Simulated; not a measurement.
InGa2P3: balancing the decomposition

Method: DFT PBE, scalar-relativistic, plane waves, PAW. All cells share a 420 eV cutoff and Γ-centred k meshes spaced at most about 0.3 Å⁻¹ (2π included). No spin polarisation.

Formation energies are uncorrected and refer to the elements' standard structures at the same level. The references include black phosphorus.

These are static total energies at zero pressure. The reference form of P is held partly by dispersion forces, which this level lacks.

A trial structure of InGa2P3 (reached from: In and Ga ordered on zinc blende sites; relaxed: space group I-4m2 (No. 119), a = 3.989 Å, c = 17.069 Å) has a formation energy of -0.348 eV/atom. At its composition the lowest mixture among the elements and 6 reference phases computed alike (others may be missing) consists of these:

| phase | source | ΔE_f (eV/atom) |
| --- | --- | --- |
| GaP (F-43m) | Materials Project | -0.432 |
| InP (F-43m) | Materials Project | -0.245 |

Question: Write the balanced decomposition and find its energy per atom, per formula unit and per mole of formula units.

Answer: Balancing In, Ga and P gives InGa2P3 → 2 GaP + InP. The left side holds 6 atoms, and the products take 4/6 (GaP) and 2/6 (InP) of them. The mixture therefore lies at 4/6 × (-0.432) + 2/6 × (-0.245) = -0.370 eV/atom. The reaction energy is -0.370 − (-0.348) = -0.022 eV/atom. Times 6 atoms that is -0.132 eV per InGa2P3, and times 96.485 it is -13 kJ per mole of InGa2P3. Decomposition is downhill, so the trial structure is unstable against this mixture. A margin this small is within the errors of the functional.
